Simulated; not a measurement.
SnSe: stiffness from a series of strains

```
CELL_PARAMETERS angstrom
0.00000 3.01000 3.01000
3.01000 0.00000 3.01000
3.01000 3.01000 0.00000
ATOMIC_POSITIONS crystal
Sn 0.00000 0.00000 0.00000
Se 0.50000 0.50000 0.50000
```

Atoms are numbered in the order listed.

The conventional cell has a = 6.020 Å, b = 6.020 Å, c = 6.020 Å, α = 90.00°, β = 90.00°, γ = 90.00°. Sn (atom 1) has 6 Se at 3.01 Å as nearest neighbours. Se (atom 2) is surrounded by 6 Sn at 3.01 Å.

The cell comes from COD entry 9008725, which wasn't checked; take it as a given geometry.

No spin–orbit coupling, which matters for the heavy atoms here.

Computed with DFT, LDA, all-electron LAPW, scalar-relativistic.

The runs use a Γ-centred 9×9×9 k mesh, Fermi–Dirac smearing of 0.02 eV, basis error target 0.25 meV/atom, no spin polarisation.

The strain is applied along the Cartesian axes of the cell as listed (the other components stay zero). Fractional coordinates are held (clamped ions).

σ is the change of stress from the unstrained cell, whose pressure is -3.25 GPa (positive in compression); in σ tension is positive, so slopes are stress–strain coefficients at that pressure.

Only quantities that a quadratic follows smoothly over the whole series are listed; rougher ones are left out.

```csv
εzz,σzz (GPa),σxx (GPa)
-0.0300,-4.35,-0.27
-0.0100,-1.27,-0.09
0.0000,0.00,0.00
0.0100,1.11,0.09
0.0200,2.07,0.18
0.0300,2.90,0.27
```

(1) Fit the series and read off the stiffness at zero strain.

(2) One run, at εzz = -0.0200, is withheld. Predict its row.

## Answers

(1) Least-squares fits y = p0 + p1 x + p2 x² to the rows give σzz (GPa): p1 = 121, p2 = -810; σxx (GPa): p1 = 9, p2 = 5.6e-14. So C11 = 121 GPa and C12 = 9 GPa, which gives B = (C11 + 2 C12)/3 = 46 GPa.

(2) The fits give -2.74, -0.18; the run gave -2.71, -0.18.

Run times: 6 timed runs behind this (inputs of 2 atoms) took 17 to 22 s of wall time each (median 17 s), on one thread of Intel Xeon Platinum 8375C (Ice Lake) or Intel Xeon Platinum 8488C (Sapphire Rapids). Launch command: `dft run input.yaml --threads 1 --pin off --max-ram 3072MiB --backend cpu --events-out ev --progress --plain --runs-dir out`. The hosts were shared with other jobs. The program was a development build.
